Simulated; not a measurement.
WO3 (P2_1/c), relaxed with LDA (plane waves, PAW): a = 5.243 Å, b = 5.174 Å, c = 7.633 Å, α = 90.00°, β = 91.40°, γ = 90.00°.

| Quantity | Result |
|---|---|
| gap (eV) | 1.71 |
| ΔH_f (eV/atom) | -2.25 |
| electron conductivity mass (mₑ) | 0.65 |

**Question.** The same phase is relaxed and computed with PBEsol in the same code. What are the cell and these values now?

**Answer.** a = 5.3162 Å, b = 5.2750 Å, c = 7.7394 Å, α = 90.00°, β = 90.71°, γ = 90.00°.

- gap (eV) = 1.66
- ΔH_f (eV/atom) = -2.16
- electron conductivity mass (mₑ) = 0.70

Standing as an ambient phase not checked: WO3, P2_1/c (W on 4e, O on 4e, O on 4e, O on 4e). All cells were relaxed under the symmetry of their starts (and spin orders); stability against distortions was not tested throughout. Rows with no word on spin ran without spin polarisation. Spin–orbit coupling is left out wherever it is not named.

Potentials: the later of the program's two PAW sets.

The program is a plane-wave DFT code.

Formation energies count from the lowest solids of the elements computed at the same level, not from gases.
